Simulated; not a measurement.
CuI:
```
CuI
1.0
    3.70095     0.00000     0.00000
    0.00000     3.70095     0.00000
    0.00000     0.00000     3.70095
Cu I
1 1
Direct
  0.00000   0.00000   0.00000
  0.50000   0.50000   0.50000
```

This is the HSE06-relaxed structure.

All from HSE06 (plane waves, PAW), unless another level is named. Give the band gap.

0.66 eV (indirect).

Predict the smallest direct gap on the standard path.

0.70 eV.

What about the valence-band maximum?

at X.

Space group Pm-3m (CsCl type). The cell is a constructed one: a structure type filled with these elements; neither database checked (COD, Materials Project) lists it. It is not the phase usual at ambient conditions (space group No. 216). Symmetry was held in the HSE06 relaxation; its stability against distortions is not shown here. No spin polarisation was allowed. The hybrid was solved on a coarse mesh, the path and, where they were found, the r²SCAN edge points; its band edges are the extreme levels among these. Scalar-relativistic: spin–orbit coupling is off unless named, which matters more the heavier the elements.

Potentials: the later of the program's two PAW sets.
